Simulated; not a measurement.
NiBr2:
```xyz
3
Lattice="1.8442 1.0648 7.1145 -1.8442 1.0648 7.1145 0.0000 -2.1295 7.1145" Properties=species:S:1:pos:R:3 pbc="T T T"
Ni     0.0000     0.0000     0.0000
Br     0.0000     0.0000     5.7106
Br     0.0000     0.0000    15.6328
```
Starting moments (μB, in the order of the atoms Ni Br Br): 1.3 0.3 0.3.

Relaxed with PBE. Special points in fractions of this cell's reciprocal vectors: Γ (0.000, 0.000, 0.000); T (0.500, 0.500, 0.500); H2 (0.818, 0.182, 0.500); H0 (0.500, -0.182, 0.182); L (0.500, 0.000, 0.000); S0 (0.341, -0.341, 0.000); S2 (0.659, 0.000, 0.341); F (0.500, 0.000, 0.500).

List the band energies nearest the valence-band maximum at these points for PBE (plane waves, PAW).

In eV from the valence-band maximum; about four levels below and three above (degenerate sets whole), none deeper than 8.9 eV; points with the same levels are listed once.

```tsv
k	below	above
Γ ↑	-1.21 -1.21 -0.01 -0.01	3.70 5.38 7.79
T ↑	-1.22 -1.22 0.00 0.00	4.69 5.33 6.82
H2 ↑	-1.47 -1.42 -0.66 -0.63	5.29 7.13 8.05
L ↑	-1.72 -1.56 -0.44 -0.19	4.44 6.32 7.67
S0 ↑	-1.45 -1.44 -0.65 -0.64	5.30 7.31 7.87
F ↑	-1.72 -1.56 -0.29 -0.17	4.10 5.84 7.24
Γ ↓	-0.97 -0.97 -0.96 -0.96 -0.77	1.37 1.37 3.86
T ↓	-0.97 -0.97 -0.97 -0.97 -0.74	1.38 1.38 4.92
H2 ↓	-2.33 -0.91 -0.67 -0.64	1.00 1.03 5.58
L ↓	-2.30 -0.97 -0.78 -0.74	1.15 1.27 4.73
S0 ↓	-2.35 -0.91 -0.66 -0.65	1.01 1.02 5.59
F ↓	-2.31 -0.98 -0.78 -0.74	1.26 1.29 4.36
```

Space group R-3m. The workflow started from an entry of the Crystallography Open Database (COD). Its standing as an ambient phase is unchecked. The PBE relaxation kept the symmetry of its start; its stability against distortions is not shown here. Spin order of the final state: ferromagnetic, chosen from 4 collinear starts compared on coarse meshes (ties went to the first, and starts can fall back to one state), not a proven ground state. The volume lies over 15 % above that of the usual cell of this phase: another minimum, or an error of the functional. No Hubbard U is applied. A crystal of weakly bound layers computed without a dispersion correction: the cell and the soft elastic constants depend strongly on that. Spin–orbit coupling is left out wherever it is not named.

Potentials: the later of the program's two PAW sets.
